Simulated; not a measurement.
The start is a generated cell, AlNi3 built in the AFLOW prototype A3B_cP4_221_d_a (D0_9, as in ReO3). Cell shape, volume and atoms are optimised at zero target pressure with PBEsol (plane waves to 420 eV, PAW, scalar-relativistic). The first steps use a coarse 9×9×9 k-mesh.

The start:
```
CELL_PARAMETERS angstrom
      3.52759     0.00000     0.00000
      0.00000     3.52759     0.00000
      0.00000     0.00000     3.52759
ATOMIC_POSITIONS crystal
  Al 0.00000 0.00000 0.00000
  Ni 0.50000 0.00000 0.00000
  Ni 0.00000 0.00000 0.50000
  Ni 0.00000 0.50000 0.00000
```
Spin-polarised start, with parallel moments on Ni.

Problem. By how much does the energy per atom fall from start to end?

Solution. About 2.1 eV/atom.

Problem. How do the shortest distances between atoms change?

Solution. The closest pairs of elements (up to four, under 3.6 Å), start → end: Al–Ni 1.76 → 2.16 Å; Ni–Ni 2.49 → 3.05 Å; Al–Al 3.53 → 4.32 Å.

Problem. Is the relaxed structure metallic? Give its gap.

Solution. Zero (metallic).

Problem. What magnetic moments remain?

Solution. Net 0.15 μB/atom, ferromagnetic.

The space group stays Pm-3m (No. 221) (the run could not lower it); the end is AFLOW prototype A3B_cP4_221_d_a (D0_9, as in ReO3), with 4 atoms in the primitive magnetic cell. Final values are on a 11×11×11 k-mesh of the relaxed cell. The start holds a very short contact (Al–Ni 1.76 Å). Spin state reached: ferromagnetic (net 0.15 μB/atom), from parallel starting moments; other spin orders were not run from this start.

The run could not lose the symmetry of its start.

All atoms sit on sites fixed by symmetry, so only the cell could relax.

The first start was generated by placing the elements on the sites of a structure type. Materials Project lists a structure of AlNi3 in the same space group, Pm-3m (No. 221); the sites were not compared with it, nor with measured phases.
